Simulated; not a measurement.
# RbMoCl$_{3}$: settings compared

Input:

```yaml
crystal:
  lattice:
    - [7.181749, 0.0, 0.0]
    - [-3.590875, 6.219582, 0.0]
    - [0.0, 0.0, 6.095982]
  atoms:
    - { symbol: Rb, position: [0.3333, 0.6667, 0.75] }
    - { symbol: Rb, position: [0.6666, 0.3333, 0.25] }
    - { symbol: Cl, position: [0.164, 0.328, 0.25] }
    - { symbol: Cl, position: [0.836, 0.164, 0.75] }
    - { symbol: Cl, position: [0.672, 0.836, 0.25] }
    - { symbol: Cl, position: [0.836, 0.672, 0.75] }
    - { symbol: Cl, position: [0.164, 0.836, 0.25] }
    - { symbol: Cl, position: [0.328, 0.164, 0.75] }
    - { symbol: Mo, position: [0.0, 0.0, 0.0] }
    - { symbol: Mo, position: [0.0, 0.0, 0.5] }
  symmetry: { tolerance: 0.0003 }
kpoints:
  mp_grid: { grid: [3, 3, 3], shift: [0, 0, 0] }
magnetization:
  spin_polarized: false
scf:
  occupations: { method: fermi_dirac }
hamiltonian:
  pseudopotentials: { kind: paw }
  xc: r2scan
basis:
  ecutwfc: 500
output:
  forces: true
  stress: true
  eigenvalues: true
  write_density: true
  write_potential: true
  elf: true
  volumetric_format: npy
```

The command:

```bash
dft run input.yaml --threads 1 --pin off --max-ram 2560MiB --backend cpu --events-out ev --progress --plain --runs-dir out
```

Origin of the cell: a known structure type with other elements, at an estimated volume, so it need not be a known compound.

The smearing width isn't typed, so it takes its default of 0.1 eV.

Output of this run (shortened):

```
SCF iter   1: F=—  HF=-23004.458600 eV  Δρ=5.54e-3  dr2=1.05e-1  dr2_τ=1.60e-1
SCF iter   2: F=—  HF=-23004.572391 eV  Δρ=2.61e-3  dr2=2.67e-2  dr2_τ=1.37e-3
SCF iter   3: F=—  HF=-23004.570544 eV  Δρ=1.61e-3  dr2=1.55e-2  dr2_τ=3.84e-4
SCF iter   4: F=—  HF=-23004.568340 eV  Δρ=8.66e-4  dr2=2.49e-3  dr2_τ=4.62e-5
SCF iter   5: F=—  HF=-23004.567990 eV  Δρ=3.47e-4  dr2=5.64e-4  dr2_τ=2.62e-5
SCF iter   6: F=—  HF=-23004.567978 eV  Δρ=7.65e-5  dr2=1.54e-5  dr2_τ=6.11e-7
SCF iter   7: F=—  HF=-23004.568216 eV  Δρ=2.07e-5  dr2=9.46e-7  dr2_τ=1.09e-7
SCF iter   8: F=-23004.568216 eV  HF=-23004.568216 eV  Δρ=4.19e-6  dr2=3.70e-8  dr2_τ=4.22e-9
SCF 1 converged in 8 iterations: F = -23004.568216 eV  dr2 = 3.70e-8
SCF converged after 8 iterations
Free energy (F): -23004.568216 eV
Harris-Foulkes:  -23004.568216 eV  (|F-HF|=1.67e-8)
Internal energy: -23004.143993 eV  (E = F + TS)
E sigma→0 (E₀):  -23004.356105 eV
Entropy (-TS):   -0.424223 eV (-42.422 meV/atom)
Fermi energy:    6.637230 eV
--- Per-component energies (eV) ---
  E_band       = -778.602529
  E_kinetic    = 2228.972065
  E_local      = -6651.080421  (includes V_loc(G=0)·N_el)
  E_nonlocal   = 804.985784
  E_hartree    = 2349.702087
  E_xc         = -1226.556233
  E_vxc        = -1614.195424  (∫ρ·V_xc dr)
  E_paw        = -15705.238779  (= ΣΔE_a)
  E_vpaw       = -338.431292  (= ΣTr[D̂ρ^β])
  E_aug_tail   = 0.000219  (compensation charges beyond the density's cutoff)
  E_vtau       = 91.732485  (kinetic-family band-sum trace: ∫τ·v_τ [+ j·A + Jᵃ·Aᵃ] dr)
  E_ewald      = -4803.374010
  E_core_change = -1.554703  (= ΣΔE_core)
  E_smearing   = -0.424223  (= −TS)
  Σ components = -23004.568216   (vs F -23004.568216, Δ=0.00e0)
--- Forces (eV/Å), atoms counted from 1 ---
  atom   1  Rb    -0.000000    -0.000000     0.000000
[… 4 lines left out …]
  atom   6  Cl    -0.000000     0.390436     0.000000
  atom   7  Cl    -0.338127     0.195218     0.000000
  atom   8  Cl    -0.338127    -0.195218     0.000000
  atom   9  Mo    -0.000000    -0.000000     0.000000
  atom  10  Mo     0.000000    -0.000000     0.000000
  max |Σ_I F_I| component: 5.55e-17 eV/Å
--- Stress (GPa, compression-positive) ---
       -1.952411       0.000000       0.000000
        0.000000      -1.952411       0.000000
        0.000000       0.000000      -5.874035
  P = ⅓ Tr σ = -3.2596 GPa (-32.596 kbar)
```

The same input was run again with these changes:

1. `scf.mixing.algorithm` default → broyden; `scf.mixing.beta` default → 0.5; `scf.mixing.ndim` default → 8
2. `scf.mixing.preconditioner` default → resta
3. `hamiltonian.pseudopotentials` { kind: paw } → { kind: nc }
4. `basis.ecutwfc` 500 → "520 ev"; `scf.max_iter` default → 100

```tsv
run	end	SCF iterations	P (GPa)	max force component (eV/Å)	moment (μB)	ΔE(σ→0) (meV/atom)
base	converged	8	-3.26	0.390	–	0
1	converged	9	-3.26	0.390	–	0.00
2	converged	7	-3.26	0.390	–	0.00
3	converged	9	-3.19	0.360	–	–
4	input refused	0	–	–	–	–
```

Energies are compared only where functional, datasets, charge and starting cell are the same.

Caveats of the base run: no moments, though an odd count or open d shells may carry them; the k mesh is coarse if the cell is a metal.

Run 3: the cutoff lies below the datasets' advice.

Time of the base run: 9.8 s on 1 thread of Intel(R) Xeon(R) 6975P-C (Granite Rapids), with other jobs on the host, peak memory 1.1 GiB, from the program's own first density.
